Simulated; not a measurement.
## Quadrupolar parameters in Rb4CaSe4O14

The cell is a computed structure from the Materials Project (it need not be an observed phase).

```
Rb Ca Se O
1.0
     7.67398    0.00000    0.00000
    -0.51366    8.10327    0.00000
    -0.20690   -3.51030    8.01733
Rb Ca Se O
4 1 4 14
Direct
  0.27905 0.18152 0.59108
  0.15223 0.44907 0.25659
  0.67618 0.74466 0.31843
  0.80288 0.55842 0.75099
  0.54515 0.09313 0.92958
  0.32775 0.69455 0.78870
  0.15843 0.88272 0.15998
  0.63379 0.30592 0.33261
  0.88622 0.08555 0.76957
  0.45354 0.59837 0.87780
  0.99759 0.72243 0.09381
  0.52537 0.33143 0.16296
  0.04560 0.24476 0.86672
  0.15759 0.56977 0.67672
  0.31860 0.83758 0.26348
  0.80926 0.46057 0.38126
  0.69969 0.18170 0.74730
  0.42922 0.82549 0.70692
  0.10225 0.08977 0.25342
  0.49685 0.39741 0.48942
  0.94574 0.94520 0.58479
  0.25670 0.89372 0.96972
  0.81698 0.97711 0.89065
```

Atom numbers follow the list; atoms alike are taken as one site, whose name carries the number of the first.

Level of theory: DFT, PBE, plane waves and PAW, scalar-relativistic, 420 eV cutoff, Γ-centred 5×5×4 k-points, Fermi–Dirac smearing 0.05 eV.

V_zz is the principal component of the electric field gradient with the largest magnitude, η = (V_xx − V_yy)/V_zz and C_Q = eQV_zz/h.

Rb-85: I = 5/2, Q = 276.0 mb; ⁴³Ca: I = 7/2, Q = -40.80 mb; ¹⁷O: I = 5/2, Q = -25.58 mb. Q values from Pyykkö, Mol. Phys. 116, 1328 (2018).

(1) Give the quadrupolar parameters of the distinct sites.

Answers

(1) 

```tsv
site	atoms (order as listed)	first shell	V_xx, V_yy, V_zz (10²¹ V/m²)	η	C_Q (MHz)
Rb1	1	6 O at 2.76–3.14 Å; also 2 O at 3.47–3.48 Å	0.80, 6.51, -7.31	0.78	-48.8
Rb2	2	8 O at 2.87–3.45 Å	0.82, 2.79, -3.61	0.55	-24.1
Rb3	3	5 O at 2.82–3.20 Å	-0.90, -3.50, 4.40	0.59	29.3
Rb4	4	7 O at 2.82–3.11 Å	0.36, 3.02, -3.38	0.79	-22.6
Ca	5	4 O at 2.20–2.37 Å; also 1 O at 2.77 Å	0.52, 6.37, -6.89	0.85	6.80
Se6	6	4 O at 1.63–1.88 Å	-5.05, -8.02, 13.07	0.23	–
Se7	7	4 O at 1.64–1.88 Å	-5.54, -7.25, 12.79	0.13	–
Se8	8	3 O at 1.70–1.77 Å	11.69, 18.70, -30.4	0.23	–
Se9	9	4 O at 1.66–1.72 Å	-0.71, -3.19, 3.89	0.64	–
O10	10	1 Se at 1.64 Å; also 1 Rb at 2.91 Å	-8.44, -10.19, 18.63	0.09	-11.5
O11	11	1 Se at 1.65 Å; also 3 Rb at 3.06–3.34 Å	-7.72, -10.82, 18.54	0.17	-11.5
O12	12	1 Se at 1.77 Å, 1 Ca at 2.20 Å, angle 111°; also 2 Rb at 3.10–3.20 Å	-6.01, -6.37, 12.38	0.03	-7.66
O13	13	1 Se at 1.66 Å; also 2 Rb at 2.94–3.20 Å	-8.28, -9.64, 17.92	0.08	-11.1
O14	14	1 Se at 1.63 Å; also 2 Rb at 2.82–3.14 Å	-7.43, -11.21, 18.64	0.20	-11.5
O15	15	1 Se at 1.65 Å; also 3 Rb at 2.97–3.30 Å	-7.78, -10.34, 18.12	0.14	-11.2
O16	16	1 Se at 1.70 Å; also 3 Rb at 2.82–3.01 Å	-5.96, -7.89, 13.84	0.14	-8.56
O17	17	1 Se at 1.72 Å; also 1 Ca at 2.32 Å, 1 Rb at 3.10 Å	-7.89, -8.53, 16.42	0.04	-10.2
O18	18	1 Se at 1.67 Å; also 1 Ca at 2.37 Å	-7.92, -10.02, 17.94	0.12	-11.1
O19	19	1 Se at 1.64 Å; also 2 Rb at 2.91–3.01 Å	-7.40, -11.07, 18.47	0.20	-11.4
O20	20	1 Se at 1.70 Å; also 2 Rb at 2.76–3.07 Å	-6.20, -7.73, 13.93	0.11	-8.62
O21	21	1 Se at 1.66 Å; also 2 Rb at 2.95–3.08 Å	-8.51, -9.44, 17.95	0.05	-11.1
O22	22	2 Se at 1.88 Å, angle 125°; also 1 Ca at 2.77 Å	-0.49, -14.62, 15.11	0.93	-9.35
O23	23	1 Se at 1.70 Å; also 1 Ca at 2.32 Å, 1 Rb at 3.11 Å	-7.69, -9.20, 16.89	0.09	-10.4
```

At O10, O11, O13, O14, O15 and O16 and others V_zz points along its bond to Se (within 4°) in each case. At Se8 V_zz stands upright on the plane through its three neighbours (within 8°). At O12 V_zz points along the shorter of its two bonds, to Se (within 1°).

Se has no stable isotope with a ground-state quadrupole moment in the table, so no C_Q is given.

The largest force is 0.4 eV/Å, so the atoms aren't at the calculated equilibrium and relaxing them would move these values. Without spin–orbit coupling (the program notes it for Rb) the gradients can shift by some per cent, and by up to a factor of two, as the program warns. Where η is near 1 the sign of V_zz means little.

Hardware: 2 threads of Arm Neoverse V1 (aarch64; 28 cores open to the job, memory cap 5.0 GiB, no GPU), a shared host with a load of 0.9 a core. Wall time 6.4 min, CPU time 13 min, peak memory 2.3 GiB.
